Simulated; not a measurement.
AlBN$_{2}$:
```xyz
8
Lattice="-2.0438 2.0438 3.8086 2.0438 -2.0438 3.8086 2.0438 2.0438 -3.8086" Properties=species:S:1:pos:R:3 pbc="T T T"
Al     0.0000     2.0438     1.9043
Al     0.0000     0.0000     0.0000
B      2.0438     0.0000     1.9043
B      0.0000     0.0000     3.8086
N      1.0219     1.2543    -0.9521
N     -0.7895     1.0219     4.7607
N      1.0219     0.7895     2.8564
N      2.8332     1.0219     0.9521
```

Relaxed with PBEsol. Special points in fractions of this cell's reciprocal vectors: Γ (0.000, 0.000, 0.000); X (0.000, 0.000, 0.500); P (0.250, 0.250, 0.250); N (0.000, 0.500, 0.000); M (0.500, 0.500, -0.500); S (0.322, 0.678, -0.322); S0 (-0.322, 0.322, 0.322); R (-0.144, 0.144, 0.500); G (0.500, 0.500, -0.144).

Problem. List the band energies nearest the valence-band maximum at these points for the unnamed program at the PBEsol level (PAW).

Solution. In eV from the valence-band maximum; about four levels below and three above (degenerate sets whole), none deeper than 8.9 eV; points with the same levels are listed once.

```json
[
 {"k": "Γ", "below": "-2.60 -2.60 -0.09 -0.09 0.00", "above": "2.69 5.65 7.52 7.52"},
 {"k": "X", "below": "-1.06 -1.06 -0.71 -0.71", "above": "6.49 6.49 7.91 7.91"},
 {"k": "P", "below": "-1.09 -1.09 -1.02 -1.02", "above": "6.94 6.94 7.27 7.27"},
 {"k": "N", "below": "-1.59 -1.54 -0.97 -0.96", "above": "6.38 6.63 7.20"},
 {"k": "M", "below": "-2.39 -2.39 -1.07 -1.07", "above": "3.86 3.86 6.29 6.29"},
 {"k": "S", "below": "-2.27 -1.89 -0.95 -0.49", "above": "4.62 6.12 7.85"},
 {"k": "R", "below": "-1.17 -1.17 -0.78 -0.78", "above": "6.28 6.28 8.21 8.21"}
]
```

Space group I-42d (chalcopyrite). The start of the workflow was typed in or built on a structure type; neither database checked (COD, Materials Project) lists it. Whether it is the stable phase at ambient conditions was not checked. Symmetry was held in the PBEsol relaxation; of distortions, only those at the zone centre were tested.

Potentials: the earlier of the program's two PAW sets. The files were generated under PBE; for other functionals the program regenerates the frozen cores, and for LDA and PBEsol the local potential too.
